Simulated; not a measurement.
Relaxed IrO2 (rutile):

```yaml
crystal:
  lattice:
    - [4.52926, 0.00000, 0.00000]
    - [0.00000, 4.52926, 0.00000]
    - [0.00000, 0.00000, 3.17980]
  atoms:
    - { symbol: Ir, position: [0.00000, 0.00000, 0.00000] }
    - { symbol: Ir, position: [0.50000, 0.50000, 0.50000] }
    - { symbol: O, position: [0.30843, 0.30843, 0.00000] }
    - { symbol: O, position: [0.80843, 0.19157, 0.50000] }
    - { symbol: O, position: [0.19157, 0.80843, 0.50000] }
    - { symbol: O, position: [0.69157, 0.69157, 0.00000] }
```

Two-dimensional scan of atom 1 (Ir, nearest neighbour O at 1.976 Å; its periodic images, 3.2 Å or more away, move with it): u runs along (1.000, 0.000, 0.000), v along (0.000, 1.000, 0.000) (Cartesian). Cell and other atoms are fixed.

Method: PBE (plane waves to 420 eV, PAW, scalar-relativistic). k mesh 8×8×12 (Γ-centred), Fermi-Dirac smearing 0.05 eV. Stress and pressure are positive under compression. Points where atoms come too close for the PAW data are left out (x in tables, blank in figures). With partly filled bands, energies and forces of such displacements shift with the k mesh and the smearing. IrO2 is run without spin polarisation and with no Hubbard U. IrO2 was relaxed with its symmetry unable to fall. Spin-orbit coupling is left out, though Ir is heavy.

| P (GPa) | u = -0.300 | u = -0.200 | u = -0.100 | u = 0.000 | u = 0.100 | u = 0.200 | u = 0.300 |
|---|---|---|---|---|---|---|---|
| v = -0.300 | x | 18.8 | 12.6 | 9.4 | 8.9 | 10.9 | … |
| v = -0.200 | 18.8 | 11.5 | … | 4.2 | 4.3 | … | 10.9 |
| v = -0.100 | 12.6 | … | … | 1.1 | 1.6 | 4.3 | 8.9 |
| v = 0.000 | 9.4 | 4.2 | 1.1 | 0.0 | 1.1 | 4.2 | 9.4 |
| v = 0.100 | 8.9 | 4.3 | 1.6 | 1.1 | … | … | 12.6 |
| v = 0.200 | 10.9 | … | 4.3 | 4.2 | … | 11.5 | 18.8 |
| v = 0.300 | … | 10.9 | 8.9 | 9.4 | 12.6 | 18.8 | x |

Task: Complete the blanks.

Result: 
- v = -0.300, u = 0.300: 15.3
- v = -0.200, u = -0.100: 6.6
- v = -0.200, u = 0.200: 6.5
- v = -0.100, u = -0.200: 6.6
- v = -0.100, u = -0.100: 2.7
- v = 0.100, u = 0.100: 2.7
- v = 0.100, u = 0.200: 6.6
- v = 0.200, u = -0.200: 6.5
- v = 0.200, u = 0.100: 6.6
- v = 0.300, u = -0.300: 15.3

(A displaced cell: forces are minus the slopes of the energy, force constants its curvatures, and phonons follow from these.)
